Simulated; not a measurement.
Re2C3: computed properties

These are results of DFT PBE, scalar-relativistic, plane waves, PAW, not measurements.

Settings: cutoff 420 eV, Γ-centred mesh 10×10×10 on the computed 5-atom cell, Gaussian smearing of 0.10 eV; collinear spin from starting moments 2.8 0.2 0.0 0.0 0.0 μB.

The structure is relaxed at this level of theory with its symmetry kept, and needn't be the ground state of this composition.

Space group Pm-3m (No. 221). a = 3.976 Å, b = 3.976 Å, c = 3.976 Å, α = 90.00°, β = 90.00°, γ = 90.00°
```
atom  site  symmetry       x       y       z
  Re    1b      m-3m  0.5000  0.5000  0.5000
  Re    1a      m-3m  0.0000  0.0000  0.0000
   C    3d    4/mm.m  0.5000  0.0000  0.0000
```

Formation energy from the elements' standard states (uncorrected)?

+2.405 eV/atom.

Kohn–Sham band gap?

none (metal).

Density of states at the Fermi level?

2.5 states/eV per cell.

Orbital (Löwdin) character within 0.5 eV of the Fermi level?

Re 5d 56 %, C 2p 35 %.

Total moment?

2.89 μB per cell.

Moment by site (μB)?

Re1 2.58, Re2 0.17, C3 -0.10, C4 -0.10, C5 -0.10.

Spin-orbit coupling is left out, which matters for the bands of heavy elements.

Only this magnetic start was tried.

The cell was found from a structure generator's guess, not taken from experiment. Löwdin shares on free-atom orbitals overweight diffuse shells.

Run times: of two of the runs behind this (inputs of 5 atoms), the shorter needed 82 s of wall time and the longer 90 s, on one thread of Arm Neoverse V1. Of these: PBE cell relaxation, 82 s. Launch command: `dft run input.yaml --threads 1 --pin off --max-ram 2048MiB --backend cpu --events-out ev --progress --plain --runs-dir out`. The hosts were shared, so the times are rough. The program was a development build.
